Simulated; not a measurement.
Q: Each is relaxed and computed with r²SCAN in a plane-wave PAW code. Which is the only one with a gap?
(A) Mn3Si, P4/mmm (Mn on 2g, Mn on 1c, Si on 1d)
(B) MnGe2, I4/mcm (Mn on 4a, Ge on 8h)
(C) KMnF3, cubic perovskite
(D) LaBPd3, cubic perovskite

A: C, KMnF3, cubic perovskite. KMnF3: gap 3.31 eV (indirect); LaBPd3: metal; Mn3Si: metal; MnGe2: metal. Spin orders computed, not proven ground states: KMnF3, cubic perovskite antiferromagnetic; Mn3Si, P4/mmm (Mn on 2g, Mn on 1c, Si on 1d) ferrimagnetic; MnGe2, I4/mcm (Mn on 4a, Ge on 8h) ferromagnetic. Standing as an ambient phase not checked: KMnF3, cubic perovskite; LaBPd3, cubic perovskite; Mn3Si, P4/mmm (Mn on 2g, Mn on 1c, Si on 1d); MnGe2, I4/mcm (Mn on 4a, Ge on 8h). All cells were relaxed under the symmetry of their starts (and spin orders); stability against distortions was not tested throughout. Rows with no word on spin ran without spin polarisation. No Hubbard U is applied. Scalar-relativistic: spin–orbit coupling is off unless named, which matters more the heavier the elements.

Potentials: the later of the program's two PAW sets.
